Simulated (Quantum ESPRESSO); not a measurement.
Electric field gradients in K2TeCl6

```
K2Cl6Te
1.0
    0.00000     5.07338     5.07338
    5.07338     0.00000     5.07338
    5.07338     5.07338     0.00000
K Te Cl
2 1 6
Direct
  0.75000   0.75000   0.75000
  0.25000   0.25000   0.25000
  0.00000   0.00000   0.00000
  0.25052   0.25052   0.74948
  0.74948   0.74948   0.25052
  0.74948   0.25052   0.25052
  0.25052   0.74948   0.74948
  0.25052   0.74948   0.25052
  0.74948   0.25052   0.74948
```
The geometry is a computed Materials Project entry, not a measured one. It is K2TeCl6 in Fm-3m; whether this form has been observed was not checked. Stability against distortions was not tested. Forces on the atoms reach 0.16 eV/Å at this level.

Computed: field gradients by PBE PAW (JTH datasets; density from pw.x of a modified build of Quantum ESPRESSO, gradients reconstructed from it by a script), 25 Ha, k-mesh 4×4×4 through Γ.

```
site                         site symmetry  Vzz (10²¹ V/m²)   η_Q  ∣C_Q∣ (MHz)
---------------------------  -------------  ---------------  ----  -----------
K (atoms 1, 2)                        -43m                0     –      0 (³⁹K)
Te (atom 3)                           m-3m                0     –            –
Cl (atoms 4, 5, 6, 7, 8, 9)            4mm            15.42  0.00  30.5 (³⁵Cl)
```

Quadrupole moments taken as inputs (sizes, barn, from the tables of PySCF and pymatgen): ³⁹K 0.0585, ³⁵Cl 0.0817.

Convention: |Vzz| is the largest principal value, η_Q = (Vxx − Vyy)/Vzz, |C_Q| = |eQVzz/h|. Cores are frozen. Against all-electron runs on small test molecules, this scheme's |Vzz| missed by −3 to −9 % on Cl. The structure is static (0 K, no zero-point motion).
